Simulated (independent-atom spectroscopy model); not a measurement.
# X-ray reflectivity of Si₃N₄ / GaAs

Calculated: specular X-ray reflectivity by Parratt recursion with Névot-Croce roughness and Henke factors; no beam divergence or background; θ is the grazing angle of incidence, not 2θ. Photon energy 8047.8 eV; layers from the top.

```
layer  density (g/cm³)  thickness (nm)  roughness of its top (nm)
Si₃N₄             2.94            3.51                       0.33
 GaAs             5.32       substrate                       0.97
```

(θ (°), log₁₀ R): (0.100, -0.01), (0.150, -0.01), (0.200, -0.02), (0.250, -0.03), (0.300, -0.10), (0.350, -1.04), (0.400, -1.59), (0.450, -2.04), (0.500, -2.44), (0.550, -2.80), (0.600, -3.11), (0.650, -3.33), (0.700, -3.45), (0.750, -3.49), (0.800, -3.51), (0.850, -3.52), (0.900, -3.55), (0.950, -3.58), (1.000, -3.63), (1.050, -3.69), (1.100, -3.76), (1.150, -3.83), (1.200, -3.92), (1.250, -4.00), (1.300, -4.10), (1.350, -4.19), (1.400, -4.29), (1.450, -4.38), (1.500, -4.48), (1.550, -4.57), (1.600, -4.66), (1.650, -4.74), (1.700, -4.82), (1.750, -4.89), (1.800, -4.96), (1.850, -5.02), (1.900, -5.09), (1.950, -5.15), (2.000, -5.20), (2.050, -5.26), (2.100, -5.32), (2.150, -5.38), (2.200, -5.44), (2.250, -5.50), (2.300, -5.55), (2.350, -5.61), (2.400, -5.67), (2.450, -5.73), (2.500, -5.79), (2.550, -5.85), (2.600, -5.91), (2.650, -5.97), (2.700, -6.03), (2.750, -6.09), (2.800, -6.14), (2.850, -6.20), (2.900, -6.26), (2.950, -6.32), (3.000, -6.38), (3.050, -6.43)

The reflectivity stays below one half from 0.35° on. Away from its ends the grid shows no minima deeper than 0.02 in log₁₀ R, and log₁₀ R is -6.4 at 3.05°.
